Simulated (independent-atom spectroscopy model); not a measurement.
**X-ray fluorescence of NaSm₃SiS₇**

Material: NaSm₃SiS₇, density 4.666 g/cm³ (from a DFT-relaxed cell). Calculated with the Sherman equation for a thick sample under monochromatic light: primary fluorescence only, ideal detector. Only a fixed set of main lines is modelled (Kα, Kβ; from Sc Lℓ, Lη, Lα, Lβ1-4,6,15, Lγ1-3; from Gd Mα and Mβ, which are rough), and Siegbahn partners within 80 eV are merged at their weighted mean. Lines under 1 keV or 0.3 % are left out.

Input settings:

```yaml
task: "xrf"
elements: ["Na", "Sm", "Si", "S"]
counts: [1, 3, 1, 7]
density: 4.666   # g/cm^3
photon_energy: 59.54   # keV
incidence_angle: 90   # deg
take_off_angle: 30   # deg
```

Conditions: 59.54 keV photons, incidence 90°, take-off 30° from the surface.

```
energy (keV)  assignment  relative intensity  depth (μm)
       5.633    Sm Lα1,2                0.50         4.4
       6.206      Sm Lβ1                0.35         5.6
      39.522      Sm Kα2                54.1         130
      40.118      Sm Kα1               100.0         140
      45.294      Sm Kβ3                12.2         160
      45.414      Sm Kβ1                23.8         160
      46.581      Sm Kβ2                 8.3         170
```

The depth is the 1/e sampling depth of each line in this geometry.

No peak is listed for Na, Si, S: its lines are not excited, lie outside the range or fall under the cut.
